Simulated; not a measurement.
Q: Each is relaxed and computed with DFT-r²SCAN with PAW potentials. Which is the only metal?
A) SiC, wurtzite
B) Lu3GaC, anti-perovskite
C) AlGaN2, P3m1 (Al on 1a, Ga on 1c, N on 1c, N on 1a)
D) Lu2CCl2, R-3m (Lu on 6c, C on 3b, Cl on 6c)

A: B, Lu3GaC, anti-perovskite. Lu3GaC: metal; Lu2CCl2: gap 1.22 eV (indirect); SiC: gap 2.65 eV (indirect); AlGaN2: gap 3.39 eV (direct). Standing as an ambient phase not checked: Lu3GaC, anti-perovskite; Lu2CCl2, R-3m (Lu on 6c, C on 3b, Cl on 6c); AlGaN2, P3m1 (Al on 1a, Ga on 1c, N on 1c, N on 1a). Weakly bound layers, chains or molecules computed without a dispersion correction, so cells and soft constants are ill determined: Lu2CCl2, R-3m (Lu on 6c, C on 3b, Cl on 6c). Perhaps ordered models of mixed-site phases: AlGaN2, P3m1 (Al on 1a, Ga on 1c, N on 1c, N on 1a). All cells were relaxed under the symmetry of their starts (and spin orders); stability against distortions was not tested throughout. Scalar-relativistic: spin–orbit coupling is off unless named, which matters more the heavier the elements.

Potentials: the later of the program's two PAW sets.
